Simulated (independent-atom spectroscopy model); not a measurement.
Simulated: specular X-ray reflectivity by Parratt recursion with Névot-Croce roughness and Henke factors; no beam divergence or background; θ is the grazing angle of incidence, not 2θ. Photon energy 8047.8 eV (λ = 1.5406 Å).

Q: A film of Fe lies on SiC (density 3.21 g/cm³, roughness 0.68 nm). What thickness, density and surface roughness give this curve?

(θ (°), log₁₀ R): (0.070, -0.02), (0.090, -0.03), (0.110, -0.03), (0.130, -0.04), (0.150, -0.05), (0.170, -0.06), (0.190, -0.06), (0.210, -0.07), (0.230, -0.08), (0.250, -0.10), (0.270, -0.11), (0.290, -0.13), (0.310, -0.15), (0.330, -0.19), (0.350, -0.24), (0.370, -0.34), (0.390, -0.51), (0.410, -0.71), (0.430, -0.89), (0.450, -1.01), (0.470, -1.22), (0.490, -1.25), (0.510, -1.36), (0.530, -1.59), (0.550, -1.55), (0.570, -1.59), (0.590, -1.84), (0.610, -1.88), (0.630, -1.78), (0.650, -1.93), (0.670, -2.18), (0.690, -2.09), (0.710, -2.02), (0.730, -2.21), (0.750, -2.43), (0.770, -2.29), (0.790, -2.23), (0.810, -2.42), (0.830, -2.65), (0.850, -2.50)

A: The curve was made with thickness 48 nm, density 7.74 g/cm³ and roughness 0.19 nm. In a fit the fringe spacing fixes the thickness, the fringe contrast, and the critical angle where the film's is the higher one, the density, and the decay at high angle the roughness. Three successive clear minima on this grid, from 0.67° to 0.83°, give λ/(2Δsin θ) ≈ 55 nm without a refraction correction.
